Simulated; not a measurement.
Monolayer W2CF2 (M2XT2 MXene (fcc sites)-type, P-3m1 in the vacuum cell, 5 atoms) is relaxed with the unnamed program at the PBE level (PAW). What in-plane lattice and thickness result?

a = 2.852 Å; 5.93 Å between the outermost nuclei.

Electronic character: metallic. Work function: 5.67 eV. Gap with spin–orbit coupling: none. Highest zone-centre frequency: 698 cm^-1. Dynamical stability at Γ: unstable, down to 88i cm⁻¹.

The layer was typed in or built on a layer type; whether it exists free-standing was not checked. The PBE relaxation kept the symmetry of its start. The run is not spin-polarised. No Hubbard U is applied. As this level gives no gap, phonon frequencies hold no LO–TO term and depend on the k-mesh and smearing (Fermi–Dirac, 0.1 eV here). Spin–orbit coupling is left out wherever it is not named.

Potentials: the later of the program's two PAW sets.
